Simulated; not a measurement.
According to plane-wave PAW PBEsol, MoC in the hexagonal phase (P6_3/mmc; Mo on 4f, Mo on 2b, C on 4f, C on 2a) relaxes to a = 3.037 Å, c = 15.238 Å. C on 4f has 6 nearest neighbours from 2.17 Å (octahedral); C on 2a has 6 nearest neighbours from 2.10 Å (octahedral). Its formation energy from the elements is 0.030 eV/atom, with no fitted shifts.

Electronic character: metallic (no gap). Gap from PBEsol with spin–orbit coupling: none (metallic).

The bulk modulus is 352 GPa. The relaxed-ion elastic constants in GPa are C11 = 547, C12 = 239, C13 = 256, C33 = 585, C44 = 158. The elastic constants imply a Debye temperature near 646 K. The highest mode at Γ lies at 700 cm⁻¹.

The first step of the workflow began from a Materials Project structure, measured or hypothetical; the Crystallography Open Database copy checked does not list it. Whether it is the stable phase at ambient conditions was not checked. The cell was relaxed with PBEsol under the symmetry of its start; whether a distortion lowers the energy is not shown. The run is not spin-polarised. As this level gives no gap, shear constants depend on the k-mesh and smearing (Fermi–Dirac, 0.1 eV here). As this level gives no gap, phonon frequencies hold no LO–TO term and depend on the k-mesh and smearing (Fermi–Dirac, 0.1 eV here). On the denser mesh and wider smearing of the elastic run this cell carries a stress of 0.7 GPa. The references are the lowest solids computed at this level, not always the standard phases. Scalar-relativistic: spin–orbit coupling is off unless named, which matters more the heavier the elements.

Potentials: the later of the program's two PAW sets.
